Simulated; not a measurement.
Ti₂AlN in space group P6_3/mmc (No. 194; Ti on 4f, Al on 2d, N on 2a), PBEsol in a plane-wave PAW code, all energies at zero smearing, with the estimated change up to a 700 eV cutoff added, with one set of potentials and settings (totals compare only within such a set). Cell of 8 atoms (4 Ti, 2 Al, 2 N): -11711.975 eV.

| element | reference phase | E (eV/atom) |
|---|---|---|
| Ti | P6/mmm, 3 atoms in the cell | -2473.9163 |
| Al | Fm-3m, 1 atoms in the cell | -524.5512 |
| N | Pa-3, 8 atoms in the cell | -378.4910 |

Formation energy per atom, worked out: (-11711.975 − 4×(-2473.9163) − 2×(-524.5512) − 2×(-378.4910))/8 = -1.278 eV/atom (-123 kJ per mol of atoms), at 0 K, without zero-point energy or fitted corrections.

The workflow started from a Materials Project entry (that database holds measured and hypothetical structures alike); the Crystallography Open Database copy checked does not list it. Whether it is the stable phase at ambient conditions was not checked. Symmetry was held in the PBEsol relaxation; of distortions, only those at the zone centre were tested. The run is not spin-polarised. The references are the lowest solids computed at this level, not always the standard phases (solids in place of the gases).

Potentials: the earlier of the program's two PAW sets. The files were generated under PBE; for other functionals the program regenerates the frozen cores, and for LDA and PBEsol the local potential too.
